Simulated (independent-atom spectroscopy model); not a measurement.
Model calculation of the specular X-ray reflectivity by Parratt recursion with Névot-Croce roughness and Henke factors; no beam divergence or background; θ is the grazing angle of incidence, not 2θ. Photon energy 8047.8 eV (λ = 1.5406 Å).

Problem. A film of Ta lies on Si (density 2.33 g/cm³, roughness 0.2 nm). What thickness, density and surface roughness give this curve?

(θ (°), log₁₀ R): (0.080, -0.01), (0.110, -0.02), (0.140, -0.02), (0.170, -0.02), (0.200, -0.03), (0.230, -0.04), (0.260, -0.04), (0.290, -0.05), (0.320, -0.06), (0.350, -0.07), (0.380, -0.08), (0.410, -0.10), (0.440, -0.12), (0.470, -0.16), (0.500, -0.27), (0.530, -0.53), (0.560, -0.84), (0.590, -0.89), (0.620, -1.18), (0.650, -1.31), (0.680, -1.21), (0.710, -1.74), (0.740, -1.57), (0.770, -1.47), (0.800, -2.01), (0.830, -1.95), (0.860, -1.67), (0.890, -2.01), (0.920, -2.51), (0.950, -1.95), (0.980, -1.97), (1.010, -2.62), (1.040, -2.48), (1.070, -2.10), (1.100, -2.31), (1.130, -3.10), (1.160, -2.51), (1.190, -2.28), (1.220, -2.62), (1.250, -3.35)

Solution. The curve was made with thickness 34.9 nm, density 16.5 g/cm³ and roughness 0.2 nm. In a fit the fringe spacing fixes the thickness, the fringe contrast, and the critical angle where the film's is the higher one, the density, and the decay at high angle the roughness.
